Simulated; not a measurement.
A run. Input:

Input:
```yaml
crystal:
  lattice:
    - [3.8097634035, 0.0, 0.0]
    - [-1.9048817017, 3.2993518898, 0.0]
    - [0.0, 0.0, 56.0466696513]
  atoms:
    - { symbol: Zn, position: [0.0, 0.0, 0.1666641285] }
    - { symbol: Zn, position: [0.3333333333, 0.6666666667, 0.2221868024] }
    - { symbol: Zn, position: [0.0, 0.0, 0.4999474968] }
    - { symbol: Zn, position: [0.6666666667, 0.3333333333, 0.5554618985] }
    - { symbol: Zn, position: [0.6666666667, 0.3333333333, 0.277705931] }
    - { symbol: Zn, position: [0.3333333333, 0.6666666667, 0.0556193859] }
    - { symbol: Zn, position: [0.3333333333, 0.6666666667, 0.6110623559] }
    - { symbol: Zn, position: [0.6666666667, 0.3333333333, 0.7778744431] }
    - { symbol: Zn, position: [0.6666666667, 0.3333333333, 0.1111413968] }
    - { symbol: Zn, position: [0.3333333333, 0.6666666667, 0.4444299231] }
    - { symbol: Zn, position: [0.0, 0.0, 0.7222604275] }
    - { symbol: Zn, position: [0.6666666667, 0.3333333333, 0.3889247123] }
    - { symbol: Zn, position: [0.6666666667, 0.3333333333, 0.9445008119] }
    - { symbol: Zn, position: [0.0, 0.0, 0.3333115569] }
    - { symbol: Zn, position: [0.3333333333, 0.6666666667, 0.8333828811] }
    - { symbol: Zn, position: [0.0, 0.0, 0.0001122423] }
    - { symbol: Zn, position: [0.6666666667, 0.3333333333, 0.6666696352] }
    - { symbol: Zn, position: [0.0, 0.0, 0.8888986004] }
    - { symbol: S, position: [0.6666666667, 0.3333333333, 0.9862019491] }
    - { symbol: S, position: [0.6666666667, 0.3333333333, 0.7082859679] }
    - { symbol: S, position: [0.0, 0.0, 0.0417318538] }
    - { symbol: S, position: [0.3333333333, 0.6666666667, 0.4860606523] }
    - { symbol: S, position: [0.6666666667, 0.3333333333, 0.5970883] }
    - { symbol: S, position: [0.6666666667, 0.3333333333, 0.1527745932] }
    - { symbol: S, position: [0.0, 0.0, 0.5415778471] }
    - { symbol: S, position: [0.3333333333, 0.6666666667, 0.0972521597] }
    - { symbol: S, position: [0.6666666667, 0.3333333333, 0.8194947973] }
    - { symbol: S, position: [0.0, 0.0, 0.37501394] }
    - { symbol: S, position: [0.6666666667, 0.3333333333, 0.3193361734] }
    - { symbol: S, position: [0.0, 0.0, 0.9305261562] }
    - { symbol: S, position: [0.3333333333, 0.6666666667, 0.263819852] }
    - { symbol: S, position: [0.3333333333, 0.6666666667, 0.6527629612] }
    - { symbol: S, position: [0.0, 0.0, 0.7639629489] }
    - { symbol: S, position: [0.6666666667, 0.3333333333, 0.4305432934] }
    - { symbol: S, position: [0.0, 0.0, 0.2082972852] }
    - { symbol: S, position: [0.3333333333, 0.6666666667, 0.87501464] }
kpoints:
  mp_grid: { grid: [8, 8, 1] }
hamiltonian:
  xc: r2scan
  pseudopotentials: { kind: paw }
scf:
  occupations: { method: gaussian, width: 0.01 }
relax:
  f_tol: 0.002
  max_steps: 60
  cell: { stress_tol: 0.015 }
output: { eigenvalues: true }
```

Output (shortened):

```
Pseudopotential: Zn, paw, valence charge 12
Pseudopotential: S, paw, valence charge 6
Functional definition: r2SCAN
Crystal: 36 atoms, lattice volume = 704.493 Å³
Basis set: ecut = 500 eV, 17635 PW (Γ), exchange–correlation on 120×120×1728 points (64 copies of the dense FFT grid, shifted against one another)
Bands: 198, of which v1, the nominal top of the filled ones, is band 162 counted from 1 (161 counted from 0)
Symmetry: 6 space group operations
Space group: P3m1 (ITA 156), of the structure as read, at distance tolerance 8.9e-5 Å
k-points: 10 of 64 (time reversal used)
SCF 1 converged in 9 iterations: F = -76202.088104 eV  dr2 = 1.61e-8
relax step   1: F+E_penalty+E_count = -76202.08810391 eV  Δ(F+E_penalty+E_count) = +0.000e0 eV  max|allowed force component| = 2.419e-3 eV/Å  Δτ_max = 0.0000 Å  P = -0.003 GPa  Ω = 704.493 Å³  (9 SCF iters, dr2 threshold 1.00e-7 eV, accepted)
Crystal: 36 atoms, lattice volume = 704.474 Å³
SCF 2 converged in 6 iterations: F = -76202.088112 eV  dr2 = 1.20e-10
relax step   2: F+E_penalty+E_count = -76202.08811243 eV  Δ(F+E_penalty+E_count) = -8.519e-6 eV  max|allowed force component| = 1.542e-3 eV/Å  Δτ_max = 0.0003 Å  P = -0.001 GPa  Ω = 704.474 Å³  energy of the carried Pulay correction = +4.176e-6 eV  (6 SCF …
Crystal: 36 atoms, lattice volume = 704.474 Å³
SCF 3 converged in 5 iterations: F = -76202.088108 eV  dr2 = 3.47e-12
relax step   3: F+E_penalty+E_count = -76202.08810797 eV  Δ(F+E_penalty+E_count) = +4.464e-6 eV  max|allowed force component| = 1.542e-3 eV/Å  Δτ_max = 0.0000 Å  P = -0.001 GPa  Ω = 704.474 Å³  stress off target by 5.24e-3 GPa  SCF on the basis re-selected at …
SCF converged after 5 iterations
Stability not checked: this state was not tested for a lower state beside it, because too few of the mixer's solves of this state at the end of the SCF gave a …
Free energy (F): -76202.088108 eV
Harris-Foulkes:  -76202.088108 eV  (|F-HF|=2.91e-11)
Internal energy: -76202.088108 eV  (E = F + TS)
E sigma→0 (E₀):  -76202.088108 eV
Fermi energy:    6.978466 eV
--- Per-component energies (eV) ---
  E_band       = -20.655263
  E_kinetic    = 4276.146737
  E_local      = -36756.321406  (includes V_loc(G=0)·N_el)
  E_nonlocal   = 11638.866180
  E_hartree    = 15422.491434
  E_xc         = -3884.389475
  E_vxc        = -2668.379972  (∫ρ·V_xc dr)
  E_paw        = -44278.316699  (= ΣΔE_a)
  E_vpaw       = -7487.972014  (= ΣTr[D̂ρ^β])
  E_aug_tail   = -0.001236  (compensation charges beyond the density's cutoff)
  E_vtau       = 132.023580  (kinetic-family band-sum trace: ∫τ·v_τ [+ j·A + Jᵃ·Aᵃ] dr)
  E_ewald      = -22615.300704
  E_core_change = -5.262939  (= ΣΔE_core)
  E_smearing   =  0.000000  (= −TS)
  E_closure    = 0.000000  (closes the sum)
  Σ components = -76202.088108   (vs F -76202.088108, Δ=0.00e0)
--- Forces (eV/Å), atoms counted from 1 ---
  atom   1  Zn     0.00000000     0.00000000    -0.00118135
  atom   2  Zn     0.00000000     0.00000000    -0.00117847
  atom   3  Zn     0.00000000     0.00000000    -0.00137410
  atom   4  Zn     0.00000000     0.00000000    -0.00152418
  atom   5  Zn     0.00000000     0.00000000    -0.00106546
  atom   6  Zn     0.00000000     0.00000000    -0.00113340
  atom   7  Zn     0.00000000     0.00000000    -0.00145135
  atom   8  Zn     0.00000000     0.00000000    -0.00125567
  atom   9  Zn     0.00000000     0.00000000    -0.00113450
  atom  10  Zn     0.00000000     0.00000000    -0.00139734
  atom  11  Zn     0.00000000     0.00000000    -0.00122712
  atom  12  Zn     0.00000000     0.00000000    -0.00152454
  atom  13  Zn     0.00000000     0.00000000    -0.00144955
  atom  14  Zn     0.00000000     0.00000000    -0.00130691
  atom  15  Zn     0.00000000     0.00000000    -0.00131368
  atom  16  Zn     0.00000000     0.00000000    -0.00130495
  atom  17  Zn     0.00000000     0.00000000    -0.00121289
  atom  18  Zn     0.00000000     0.00000000    -0.00130276
  atom  19  S      0.00000000     0.00000000     0.00143712
  atom  20  S      0.00000000     0.00000000     0.00125732
  atom  21  S      0.00000000     0.00000000     0.00127944
  atom  22  S      0.00000000     0.00000000     0.00130870
  atom  23  S      0.00000000     0.00000000     0.00153881
  atom  24  S      0.00000000     0.00000000     0.00116395
  atom  25  S      0.00000000     0.00000000     0.00143772
  atom  26  S      0.00000000     0.00000000     0.00117855
  atom  27  S      0.00000000     0.00000000     0.00123558
  atom  28  S      0.00000000     0.00000000     0.00128527
  atom  29  S      0.00000000     0.00000000     0.00103836
  atom  30  S      0.00000000     0.00000000     0.00141542
  atom  31  S      0.00000000     0.00000000     0.00116112
  atom  32  S      0.00000000     0.00000000     0.00146482
  atom  33  S      0.00000000     0.00000000     0.00126016
  atom  34  S      0.00000000     0.00000000     0.00138354
  atom  35  S      0.00000000     0.00000000     0.00116425
  atom  36  S      0.00000000     0.00000000     0.00122133
  max |Σ_I F_I| component: 1.07e-4 eV/Å
--- Stress (GPa, compression-positive) ---
       -0.004406       0.000000       0.000000
        0.000000      -0.004406       0.000000
        0.000000       0.000000       0.005235
  P = ⅓ Tr σ = -0.0012 GPa (-0.012 kbar)
--- Band table (eV; the first three rows and the last of 10) ---
  k-point 0: bands = ["-8.1230", "-8.0990", "-8.0968", "-8.0264", "-8.0250", "-7.9124", "-7.9109", "-7.7667", "-7.7633", "-7.6016", "-7.5977", "-7.4353", "-7.4337", "-7.2922", "-7.2910", "-7.1942", "-7.1932", "-7.1585", "-0.9206", "-0.9186", "-0.9138", …
  k-point 1: bands = ["-8.0146", "-7.9915", "-7.9894", "-7.9218", "-7.9205", "-7.8126", "-7.8111", "-7.6735", "-7.6701", "-7.5166", "-7.5126", "-7.3590", "-7.3574", "-7.2241", "-7.2230", "-7.1322", "-7.1312", "-7.0987", "-0.9340", "-0.9324", "-0.9229", …
  k-point 2: bands = ["-7.7238", "-7.7039", "-7.7017", "-7.6436", "-7.6424", "-7.5500", "-7.5486", "-7.4321", "-7.4288", "-7.3007", "-7.2966", "-7.1703", "-7.1686", "-7.0605", "-7.0593", "-6.9865", "-6.9856", "-6.9596", "-0.9532", "-0.9491", "-0.9381", …
  k-point 9: bands = ["-7.0033", "-6.9988", "-6.9961", "-6.9854", "-6.9846", "-6.9663", "-6.9657", "-6.9432", "-6.9421", "-6.9190", "-6.9164", "-6.8948", "-6.8940", "-6.8759", "-6.8751", "-6.8635", "-6.8619", "-6.8566", "-0.8282", "-0.8245", "-0.8224", …
--- Relaxed structure (2 steps of the walk, 2 accepted, 1 SCFs on fresh bases) ---
  F+E_penalty+E_count = -76202.08810797 eV   max|allowed force component| = 1.542e-3 eV/Å   (the final SCF, on the basis selected at the relaxed cell)
  cell:  # Å, volume = 704.4744 Å³
    - [3.809629124398366, -2.886654807256108e-11, 0.0]
    - [-1.9048145621741839, 3.2992356007404857, 0.0]
    - [0.0, 0.0, 56.04916870075416]
  atoms:
    - { symbol: Zn, position: [-1.6790472313327797e-17, -2.0559810366142334e-17, 0.16666432690114824] }
    - { symbol: Zn, position: [0.3333333333333333, 0.6666666666666666, 0.22218566549776347] }
    - { symbol: Zn, position: [-1.6789953071607352e-17, -2.0558771882701428e-17, 0.4999460432795681] }
    - { symbol: Zn, position: [0.6666666666666666, 0.33333333333333326, 0.5554621978931381] }
    - { symbol: Zn, position: [0.6666666666666666, 0.33333333333333326, 0.2777031140890616] }
    - { symbol: Zn, position: [0.3333333333333333, 0.6666666666666666, 0.05562189957893274] }
    - { symbol: Zn, position: [0.3333333333333333, 0.6666666666666666, 0.6110645706565968] }
    - { symbol: Zn, position: [0.6666666666666666, 0.33333333333333326, 0.7778752482782227] }
    - { symbol: Zn, position: [0.6666666666666666, 0.33333333333333326, 0.11114300359819218] }
    - { symbol: Zn, position: [0.3333333333333333, 0.6666666666666666, 0.4444263323741494] }
    - { symbol: Zn, position: [-1.6791085979664396e-17, -2.0561037698815544e-17, 0.7222625782262879] }
    - { symbol: Zn, position: [0.6666666666666666, 0.33333333333333326, 0.3889197892834085] }
    - { symbol: Zn, position: [0.6666666666666666, 0.33333333333333326, 0.9445025344314115] }
    - { symbol: Zn, position: [-1.6789013164413497e-17, -2.0556892068313696e-17, 0.3333071131480137] }
    - { symbol: Zn, position: [0.3333333333333333, 0.6666666666666666, 0.8333828616170306] }
    - { symbol: Zn, position: [-1.679116923855049e-17, -2.0561204216587736e-17, 0.0001146579070655899] }
    - { symbol: Zn, position: [0.6666666666666666, 0.33333333333333326, 0.6666725974504124] }
    - { symbol: Zn, position: [-1.6790670003309712e-17, -2.0560205746106177e-17, 0.8888994277343297] }
    - { symbol: S, position: [0.6666666666666666, 0.33333333333333326, 0.9862043669020485] }
    - { symbol: S, position: [0.6666666666666666, 0.33333333333333326, 0.708288701007621] }
    - { symbol: S, position: [-1.6791210707480768e-17, -2.0561287154448294e-17, 0.04173440133679723] }
    - { symbol: S, position: [0.3333333333333333, 0.6666666666666666, 0.4860577950550138] }
    - { symbol: S, position: [0.6666666666666666, 0.33333333333333326, 0.5970897319057584] }
    - { symbol: S, position: [0.6666666666666666, 0.33333333333333326, 0.15277559624292736] }
    - { symbol: S, position: [-1.6790258616859742e-17, -2.0559382973206218e-17, 0.5415773656447475] }
    - { symbol: S, position: [0.3333333333333333, 0.6666666666666666, 0.09725430725464686] }
    - { symbol: S, position: [0.6666666666666666, 0.33333333333333326, 0.8194951666932685] }
    - { symbol: S, position: [-1.678897073323266e-17, -2.0556807205952027e-17, 0.37500936125696704] }
    - { symbol: S, position: [0.6666666666666666, 0.33333333333333326, 0.31933226559660177] }
    - { symbol: S, position: [-1.6790853301282523e-17, -2.0560572342051792e-17, 0.9305275666806083] }
    - { symbol: S, position: [0.3333333333333333, 0.6666666666666666, 0.2638181093171938] }
    - { symbol: S, position: [0.3333333333333333, 0.6666666666666666, 0.6527660796290741] }
    - { symbol: S, position: [-1.67909701760071e-17, -2.0560806091500953e-17, 0.763964731207201] }
    - { symbol: S, position: [0.6666666666666666, 0.33333333333333326, 0.43053895870185954] }
    - { symbol: S, position: [-1.6790284875989074e-17, -2.0559435491464878e-17, 0.20829688728584347] }
    - { symbol: S, position: [0.3333333333333333, 0.6666666666666666, 0.8750146466370863] }
```

Cost: very roughly 22 core-minutes on shared cores.

The workflow started from a Materials Project entry (that database holds measured and hypothetical structures alike); the Crystallography Open Database files this formula in space group No. 156, but the cells were not matched. It is not the phase usual at ambient conditions (space group No. 186, 216). The cell was relaxed with r²SCAN under the symmetry of its start; whether a distortion lowers the energy is not shown.

Potentials: the later of the program's two PAW sets.

The program is a plane-wave DFT code.
